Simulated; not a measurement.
Input:

Input:
```yaml
crystal:
  lattice:
    - [4.0600369787, 0.0, 0.0]
    - [0.0, 4.0600369787, 0.0]
    - [0.0, 0.0, 4.0600369787]
  atoms:
    - { symbol: Rb, position: [0.0, 0.0, 0.0] }
    - { symbol: Mg, position: [0.5, 0.5, 0.5] }
    - { symbol: F, position: [0.0, 0.5, 0.5] }
    - { symbol: F, position: [0.5, 0.0, 0.5] }
    - { symbol: F, position: [0.5, 0.5, 0.0] }
kpoints:
  mp_grid: { grid: [7, 7, 7] }
hamiltonian:
  xc: r2scan
  pseudopotentials: { kind: paw }
scf:
  occupations: { method: gaussian, width: 0.01 }
relax:
  f_tol: 0.01
  max_steps: 60
  cell: { stress_tol: 0.015 }
output: { eigenvalues: true }
```

Output (shortened):

```
Pseudopotential: Rb, paw, valence charge 9
Pseudopotential: Mg, paw, valence charge 10
Pseudopotential: F, paw, valence charge 7
Functional definition: r2SCAN
Crystal: 5 atoms, lattice volume = 66.925 Å³
Basis set: ecut = 500 eV, 1743 PW (Γ), exchange–correlation on 120×120×120 points (64 copies of the dense FFT grid, shifted against one another)
Bands: 25, of which v1, the nominal top of the filled ones, is band 20 counted from 1 (19 counted from 0)
Symmetry: 48 space group operations
Space group: Pm-3m (ITA 221), of the structure as read, at distance tolerance 4.1e-5 Å
k-points: 20 of 343
SCF iter   1: F=—  HF=-7642.579384 eV  |F-HF|=—  |Δ(HF+E_count)|=         —  Δρ=8.17e-3  dr2=3.29e-2  dr2_τ=9.68e-2  ethr=1.77e-3  ⟨swp⟩=7.2  Hψ=2622  notcnv=0
preconditioner: auto → Resta (q_TF=auto, 2.504 Å⁻¹)
SCF iter   2: F=—  HF=-7642.677350 eV  |F-HF|=—  |Δ(HF+E_count)|=   9.80e-2  Δρ=3.81e-3  dr2=4.09e-3  dr2_τ=8.28e-4  ethr=8.23e-5  ⟨swp⟩=3.0  Hψ=1196  notcnv=0  defer=20
SCF iter   3: F=—  HF=-7642.677089 eV  |F-HF|=—  |Δ(HF+E_count)|=   2.62e-4  Δρ=1.27e-3  dr2=6.79e-4  dr2_τ=9.57e-5  ethr=1.02e-5  ⟨swp⟩=3.3  Hψ=817  notcnv=0  defer=20
SCF iter   4: F=—  HF=-7642.676973 eV  |F-HF|=—  |Δ(HF+E_count)|=   1.16e-4  Δρ=2.93e-4  dr2=2.64e-5  dr2_τ=4.53e-6  ethr=1.70e-6  ⟨swp⟩=2.0  Hψ=734  notcnv=0  defer=20
SCF iter   5: F=—  HF=-7642.676974 eV  |F-HF|=—  |Δ(HF+E_count)|=   8.98e-7  Δρ=5.00e-5  dr2=1.14e-6  dr2_τ=2.95e-7  ethr=6.60e-8  ⟨swp⟩=2.0  Hψ=667  notcnv=0  defer=20
SCF iter   6: F=-7642.676974 eV  HF=-7642.676974 eV  |F-HF|=1.86e-8  |Δ(HF+E_count)|=   6.29e-7  Δρ=9.16e-6  dr2=2.68e-8  dr2_τ=8.42e-9  ethr=2.50e-10  ⟨swp⟩=10.2  Hψ=2749  notcnv=0
SCF 1 converged in 6 iterations: F = -7642.676974 eV  dr2 = 2.68e-8
relax step   1: F+E_penalty+E_count = -7642.67697422 eV  Δ(F+E_penalty+E_count) = +0.000e0 eV  max|allowed force component| = 0.0 eV/Å  Δτ_max = 0.0000 Å  P = -0.002 GPa  Ω = 66.925 Å³  (6 SCF iters, dr2 threshold 1.00e-7 eV, accepted)
Crystal: 5 atoms, lattice volume = 66.925 Å³
iter 1 solved again at ethr=2.56e-7 eV; its pass at ethr=3.10e-3 eV (dr2=1.02e-4 eV) is discarded
SCF iter   1: F=—  HF=-7642.676972 eV  |F-HF|=—  |Δ(HF+E_count)|=         —  Δρ=9.45e-6  dr2=2.76e-8  dr2_τ=9.00e-9  ethr=2.56e-7  ⟨swp⟩=4.3  Hψ=4094  notcnv=0
preconditioner: auto → Resta (q_TF=auto, 2.504 Å⁻¹)
SCF iter   2: F=—  HF=-7642.676974 eV  |F-HF|=—  |Δ(HF+E_count)|=   2.41e-6  Δρ=5.07e-6  dr2=1.05e-8  dr2_τ=1.69e-9  ethr=6.90e-11  ⟨swp⟩=2.7  Hψ=1138  notcnv=0
SCF iter   3: F=—  HF=-7642.676974 eV  |F-HF|=—  |Δ(HF+E_count)|=   7.22e-9  Δρ=1.92e-6  dr2=1.30e-9  dr2_τ=1.60e-10  ethr=2.62e-11  ⟨swp⟩=2.0  Hψ=896  notcnv=0
SCF iter   4: F=—  HF=-7642.676974 eV  |F-HF|=—  |Δ(HF+E_count)|=  3.22e-10  Δρ=2.48e-7  dr2=8.53e-11  dr2_τ=9.49e-12  ethr=3.24e-12  ⟨swp⟩=2.0  Hψ=784  notcnv=0
SCF iter   5: F=—  HF=-7642.676974 eV  |F-HF|=—  |Δ(HF+E_count)|=  4.09e-11  Δρ=1.05e-7  dr2=4.94e-12  dr2_τ=2.06e-12  ethr=1.00e-12  ⟨swp⟩=1.0  Hψ=500  notcnv=0
SCF iter   6: F=-7642.676974 eV  HF=-7642.676974 eV  |F-HF|=1.82e-12  |Δ(HF+E_count)|=  6.37e-12  Δρ=2.29e-8  dr2=1.82e-13  dr2_τ=3.58e-14  ethr=1.00e-12  ⟨swp⟩=5.8  Hψ=2153  notcnv=0
SCF 2 converged in 6 iterations: F = -7642.676974 eV  dr2 = 1.82e-13
relax step   2: F+E_penalty+E_count = -7642.67697423 eV  Δ(F+E_penalty+E_count) = -3.755e-9 eV  max|allowed force component| = 0.0 eV/Å  Δτ_max = 0.0000 Å  P = -0.002 GPa  Ω = 66.925 Å³  stress off target by 2.04e-3 GPa  SCF on the basis re-selected at this …
basis re-selected at this cell: Δ(F+E_penalty+E_count) = -3.755e-9 eV, ΔP =  0.000 GPa vs the last step
the relaxation is at rest under the 48 symmetry operations that the run kept from its start: a minimum is not shown …
SCF converged after 6 iterations
Free energy (F): -7642.676974 eV
Harris-Foulkes:  -7642.676974 eV  (|F-HF|=1.82e-12)
Internal energy: -7642.676974 eV  (E = F + TS)
E sigma→0 (E₀):  -7642.676974 eV
Fermi energy:    6.778838 eV
--- Per-component energies (eV) ---
  E_band       = -500.491618
  E_kinetic    = 900.101075
  E_local      = -3755.602860  (includes V_loc(G=0)·N_el)
  E_nonlocal   = 486.045451
  E_hartree    = 1333.453422
  E_xc         = -393.844542
  E_vxc        = -544.990928  (∫ρ·V_xc dr)
  E_paw        = -3540.625042  (= ΣΔE_a)
  E_vpaw       = -289.665416  (= ΣTr[D̂ρ^β])
  E_aug_tail   = 0.002814  (compensation charges beyond the density's cutoff)
  E_vtau       = 36.711401  (kinetic-family band-sum trace: ∫τ·v_τ [+ j·A + Jᵃ·Aᵃ] dr)
  E_ewald      = -2671.939981
  E_core_change = -0.267310  (= ΣΔE_core)
  E_smearing   =  0.000000  (= −TS)
  E_closure    = 0.000000  (closes the sum)
  Σ components = -7642.676974   (vs F -7642.676974, Δ=0.00e0)
  [band-id]    e_kinetic+e_local+e_nonlocal+2·e_hartree+e_vxc+e_vpaw+e_augmentation_tail+e_vtau = -500.491620   (vs E_band -500.491618, Δ=-1.06e-6)
--- Forces (eV/Å), atoms counted from 1 ---
  atom   1  Rb     0.00000000     0.00000000     0.00000000
  atom   2  Mg     0.00000000     0.00000000     0.00000000
  atom   3  F      0.00000000     0.00000000     0.00000000
  atom   4  F      0.00000000     0.00000000     0.00000000
  atom   5  F      0.00000000     0.00000000     0.00000000
  max |Σ_I F_I| component: 0.0 eV/Å
--- Stress (GPa, compression-positive) ---
       -0.002039       0.000000       0.000000
        0.000000      -0.002039       0.000000
        0.000000       0.000000      -0.002039
  P = ⅓ Tr σ = -0.0020 GPa (-0.020 kbar)
--- Band table (eV; the first three rows and the last of 20) ---
  k-point 0: bands = ["-70.8425", "-35.9555", "-35.9555", "-35.9555", "-20.1461", "-18.2490", "-17.8838", "-17.8838", "-3.6597", "-3.6597", "-3.6597", "0.5586", "0.5586", "0.5586", "2.0447", "2.0447", "2.0447", "2.4744", "2.4744", "2.4744", "10.9511", …
  k-point 1: bands = ["-70.8425", "-35.9566", "-35.9555", "-35.9555", "-20.1194", "-18.2536", "-17.9035", "-17.8824", "-3.6488", "-3.6284", "-3.6284", "0.5476", "0.5535", "0.5535", "1.9993", "2.0095", "2.0095", "2.2825", "2.4272", "2.4272", "11.3264", …
  k-point 2: bands = ["-70.8425", "-35.9591", "-35.9554", "-35.9554", "-20.0561", "-18.2742", "-17.9407", "-17.8795", "-3.6237", "-3.5555", "-3.5555", "0.5297", "0.5297", "0.5527", "1.8486", "1.8998", "1.9589", "1.9589", "2.3044", "2.3044", "12.2678", …
  k-point 19: bands = ["-70.8424", "-35.9608", "-35.9608", "-35.9608", "-19.8902", "-18.0500", "-18.0181", "-18.0181", "-4.0340", "-4.0340", "-3.9875", "-0.9387", "1.5266", "1.5479", "1.5479", "1.6248", "1.6248", "2.5775", "2.5775", "2.6065", "13.8241", …
--- Relaxed structure (1 steps of the walk, 1 accepted, 1 SCFs on fresh bases) ---
  F+E_penalty+E_count = -7642.67697423 eV   max|allowed force component| = 0.0 eV/Å   (the final SCF, on the basis selected at the relaxed cell)
  cell:  # Å, volume = 66.9252 Å³
    - [4.0600369787, 0.0, 0.0]
    - [0.0, 4.0600369787, 0.0]
    - [0.0, 0.0, 4.0600369787]
  atoms:
    - { symbol: Rb, position: [0.0, 0.0, 0.0] }
    - { symbol: Mg, position: [0.5, 0.5, 0.5] }
    - { symbol: F, position: [0.0, 0.5, 0.5] }
    - { symbol: F, position: [0.5, 0.0, 0.5] }
    - { symbol: F, position: [0.5, 0.5, 0.0] }
```

Cost: very roughly 7 core-seconds on shared cores.

The first step of the workflow began from a Materials Project structure, measured or hypothetical; the Crystallography Open Database copy checked does not list it. Its standing as an ambient phase is unchecked. The r²SCAN relaxation kept the symmetry of its start; its stability against distortions is not shown here. Spin–orbit coupling is left out wherever it is not named.

Potentials: the later of the program's two PAW sets.

The program is a plane-wave DFT code.
